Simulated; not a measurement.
Here is the system:

H:
```cif
data_H4
_chemical_formula_sum 'H4'
_space_group_name_H-M_alt 'P63/mmc'
_space_group_IT_number 194
_space_group_name_Hall '-P 6c 2c'
_cell_length_a 3.48396
_cell_length_b 3.48396
_cell_length_c 5.35384
_cell_angle_alpha 90.000
_cell_angle_beta 90.000
_cell_angle_gamma 120.000
loop_
_atom_site_label
_atom_site_type_symbol
_atom_site_symmetry_multiplicity
_atom_site_Wyckoff_symbol
_atom_site_fract_x
_atom_site_fract_y
_atom_site_fract_z
_atom_site_occupancy
H1 H 4 f 0.33333 0.66667 0.18073 1
```

This is the r²SCAN+D4-relaxed structure.

Q: All from plane-wave PAW r²SCAN+D4, unless another level is named. Give the band gap.

A: 9.52 eV (indirect).

Q: Give the smallest direct gap on the standard path.

A: 9.63 eV.

Q: And the valence-band maximum?

A: on the K–Γ line, 44 % of the way from K.

Q: Give the conduction-band minimum.

A: at Γ.

Space group P6_3/mmc. The cell was relaxed with r²SCAN+D4 under the symmetry of its start. The substance is a gas or liquid at ambient conditions; this is its low-temperature solid.

Potentials: the later of the program's two PAW sets.
